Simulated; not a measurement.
An unnamed-code run. Input:

Unnamed-code input:
```yaml
crystal:
  lattice:
    - [3.7047373889, 0.0, 0.0]
    - [0.0, 3.7047373889, 0.0]
    - [0.0, 0.0, 3.7047373889]
  atoms:
    - { symbol: Y, position: [0.5, 0.5, 0.5] }
    - { symbol: Hg, position: [0.0, 0.0, 0.0] }
kpoints:
  mp_grid: { grid: [11, 11, 11] }
  band_path:
    path:
      - [[0.0, 0.0, 0.0], [0.0, 0.5, 0.0], [0.5, 0.5, 0.0], [0.0, 0.0, 0.0], [0.5, 0.5, 0.5], [0.0, 0.5, 0.0]]  # Γ-X-M-Γ-R-X
      - [[0.5, 0.5, 0.5], [0.5, 0.5, 0.0]]  # R-M
    npoints: 18
hamiltonian:
  xc: r2scan
  pseudopotentials: { kind: paw }
scf:
  n_extra_bands: 8
  convergence: { dr2_threshold: 0.0000000001 }
  occupations: { method: gaussian, width: 0.1 }
checkpoint: { write: metal.run }
output:
  forces: true
  stress: true
  eigenvalues: true
  cutoff_correction: 700 eV
  dos:
    e_range: [-15.0, 12.0]
    de: 0.05
    nscf_kmesh: { grid: [17, 17, 17] }
    projected: { site_lists: { cell: [Hg, Y] } }
```

Output (shortened):

```
Pseudopotentials: kind: paw
Pseudopotential: Y, paw, valence charge 11
Pseudopotential: Hg, paw, valence charge 20
Functional definition: r2SCAN
Crystal: 2 atoms, lattice volume = 50.848 Å³
Basis set: ecut = 500 eV, 1309 PW (Γ), exchange–correlation on 120×120×120 points (64 copies of the dense FFT grid, shifted against one another)
Bands: 24, of which v1, the nominal top of the filled ones, is band 16 counted from 1 (15 counted from 0)
Symmetry: 48 space group operations
Space group: Pm-3m (ITA 221), of the structure as read, at distance tolerance 3.7e-5 Å
k-points: 56 of 1331
PAW frozen core: Y, regenerated for the run's functional
PAW frozen core: Hg, regenerated for the run's functional
Initial wavefunctions: pseudopotential atomic-orbital guess
Eigensolver: davidson
Functional: x = r2scan, c = r2scan; τ floored in thin density (d = 2e-4 eV/Å³)
SCF iter   1: F=—  HF=-17688.729781 eV  |F-HF|=—  |Δ(HF+E_count)|=         —  Δρ=7.72e-3  dr2=5.89e-2  dr2_τ=9.36e-3  ethr=1.77e-3  ⟨swp⟩=5.5  Hψ=5898  notcnv=0  defer=16
all-band conjugate gradients solve this SCF's bands
preconditioner: auto → Kerker (q_TF=auto, 2.512 Å⁻¹)
SCF iter   2: F=—  HF=-17688.752177 eV  |F-HF|=—  |Δ(HF+E_count)|=   2.24e-2  Δρ=4.80e-3  dr2=2.63e-2  dr2_τ=5.77e-4  ethr=1.90e-4  ⟨swp⟩=2.0  Hψ=2099  notcnv=0  defer=156
SCF iter   3: F=—  HF=-17688.746550 eV  |F-HF|=—  |Δ(HF+E_count)|=   5.63e-3  Δρ=1.09e-3  dr2=8.30e-4  dr2_τ=1.68e-4  ethr=8.47e-5  ⟨swp⟩=2.5  Hψ=1753  notcnv=0  defer=156
SCF iter   4: F=—  HF=-17688.746736 eV  |F-HF|=—  |Δ(HF+E_count)|=   1.86e-4  Δρ=3.42e-4  dr2=8.47e-5  dr2_τ=3.45e-6  ethr=2.68e-6  ⟨swp⟩=2.4  Hψ=1762  notcnv=0  defer=156
SCF iter   5: F=—  HF=-17688.746752 eV  |F-HF|=—  |Δ(HF+E_count)|=   1.56e-5  Δρ=8.24e-5  dr2=2.68e-6  dr2_τ=2.98e-7  ethr=2.73e-7  ⟨swp⟩=2.7  Hψ=1855  notcnv=0  defer=156
SCF iter   6: F=—  HF=-17688.746760 eV  |F-HF|=—  |Δ(HF+E_count)|=   8.32e-6  Δρ=2.00e-5  dr2=2.67e-7  dr2_τ=2.88e-8  ethr=8.65e-9  ⟨swp⟩=2.3  Hψ=1787  notcnv=0  defer=156
SCF iter   7: F=—  HF=-17688.746760 eV  |F-HF|=—  |Δ(HF+E_count)|=   6.33e-8  Δρ=6.43e-6  dr2=2.61e-8  dr2_τ=3.06e-9  ethr=8.63e-10  ⟨swp⟩=2.0  Hψ=1604  notcnv=0  defer=156
SCF iter   8: F=—  HF=-17688.746760 eV  |F-HF|=—  |Δ(HF+E_count)|=   2.85e-8  Δρ=2.29e-6  dr2=3.96e-9  dr2_τ=1.20e-10  ethr=8.43e-11  ⟨swp⟩=2.3  Hψ=1652  notcnv=0  defer=156
SCF iter  10: F=-17688.746760 eV  HF=-17688.746760 eV  |F-HF|=3.64e-12  |Δ(HF+E_count)|=  2.87e-10  Δρ=1.01e-7  dr2=4.12e-12  dr2_τ=4.50e-13  ethr=1.00e-12  ⟨swp⟩=10.0  Hψ=5419  notcnv=0
SCF 1 converged in 10 iterations: F = -17688.746760 eV  dr2 = 4.12e-12
NSCF: frozen V_eff on 110 k-points
NSCF: frozen V_eff on 165 k-points
SCF converged after 10 iterations
Free energy (F): -17688.746760 eV
Harris-Foulkes:  -17688.746760 eV  (|F-HF|=3.64e-12)
Internal energy: -17688.739493 eV  (E = F + TS)
E sigma→0 (E₀):  -17688.743126 eV
Entropy (-TS):   -0.007268 eV (-3.634 meV/atom)
Estimated correction to a cutoff of 700 eV: -0.003858 eV
Fermi energy:    13.686633 eV
--- Per-component energies (eV) ---
  E_band       = -534.894540
  E_kinetic    = 908.077963
  E_local      = -3364.322220  (includes V_loc(G=0)·N_el)
  E_nonlocal   = 119.749244
  E_hartree    = 1395.176805
  E_xc         = -377.811687
  E_vxc        = -514.783406  (∫ρ·V_xc dr)
  E_paw        = -12810.760969  (= ΣΔE_a)
  E_vpaw       = -506.715517  (= ΣTr[D̂ρ^β])
  E_aug_tail   = 0.000377  (compensation charges beyond the density's cutoff)
  E_vtau       = 32.745402  (kinetic-family band-sum trace: ∫τ·v_τ [+ j·A + Jᵃ·Aᵃ] dr)
  E_ewald      = -3558.546125
  E_core_change = -0.302881  (= ΣΔE_core)
  E_smearing   = -0.007268  (= −TS)
  E_closure    = 0.000000  (closes the sum)
  Σ components = -17688.746760   (vs F -17688.746760, Δ=0.00e0)
  [band-id]    e_kinetic+e_local+e_nonlocal+2·e_hartree+e_vxc+e_vpaw+e_augmentation_tail+e_vtau = -534.894547   (vs E_band -534.894540, Δ=-6.68e-6)
--- Forces (eV/Å), atoms counted from 1 ---
  atom   1  Y      0.00000000     0.00000000     0.00000000
  atom   2  Hg     0.00000000     0.00000000     0.00000000
  max |Σ_I F_I| component: 0.0 eV/Å
--- Stress (GPa, compression-positive) ---
       -0.000014       0.000000       0.000000
        0.000000      -0.000014       0.000000
        0.000000       0.000000      -0.000014
  P = ⅓ Tr σ =  0.0000 GPa ( 0.000 kbar)
  The stress holds the Pulay correction. Without it, at fixed plane waves, as pw.x and ABINIT print it: P = -0.0516 GPa
  The stress includes an estimate of the error left by incomplete SCF convergence (largest component 0.0000 GPa).
--- Band table (eV; the first three rows and the last of 56) ---
  k-point 0: bands = ["-104.2770", "-52.0542", "-52.0542", "-52.0542", "-31.2767", "-10.4903", "-10.4903", "-10.4903", "5.2760", "5.4785", "5.4785", "6.0784", "6.0784", "6.0784", "14.0454", "14.0454", "17.6049", "17.6049", "17.6049", "18.1405", "18.1405", "18.1405", "22.0120", "26.3861"]
  k-point 1: bands = ["-104.2770", "-52.0544", "-52.0542", "-52.0542", "-31.2755", "-10.5102", "-10.4889", "-10.4889", "5.3892", "5.4903", "5.5283", "6.0682", "6.0682", "6.0831", "13.9801", "14.0291", "16.8813", "16.8813", "17.5852", "17.6321", "18.9810", "18.9810", "22.6068", "25.4461"]
  k-point 2: bands = ["-104.2770", "-52.0550", "-52.0541", "-52.0541", "-31.2722", "-10.5633", "-10.4853", "-10.4853", "5.5221", "5.5589", "5.8305", "6.0414", "6.0414", "6.0958", "13.5609", "13.9847", "16.0857", "16.0857", "17.0312", "17.5325", "20.1345", "20.1345", "23.4828", "24.5083"]
  k-point 55: bands = ["-104.2769", "-52.0566", "-52.0566", "-52.0566", "-31.2334", "-10.6650", "-10.6650", "-10.6650", "5.7177", "5.7359", "5.7359", "6.4751", "6.4751", "10.6183", "11.6275", "11.6275", "12.6486", "18.1250", "18.1250", "18.7595", "19.7513", "19.7513", "22.3528", "22.7132"]
  band table: 24 of 24 bands, residual norms ≤ 1.0e-3 eV
```

Cost: roughly 24 core-seconds on shared cores.

The workflow started from a Materials Project entry (that database holds measured and hypothetical structures alike); the Crystallography Open Database files this formula in space group No. 221, but the cells were not matched. Its standing as an ambient phase is unchecked. Symmetry was held in the r²SCAN relaxation; its stability against distortions is not shown here. No spin polarisation was allowed. Scalar-relativistic: spin–orbit coupling is off unless named, which matters more the heavier the elements.

Potentials: the later of the program's two PAW sets.

The unnamed code is a plane-wave DFT program.
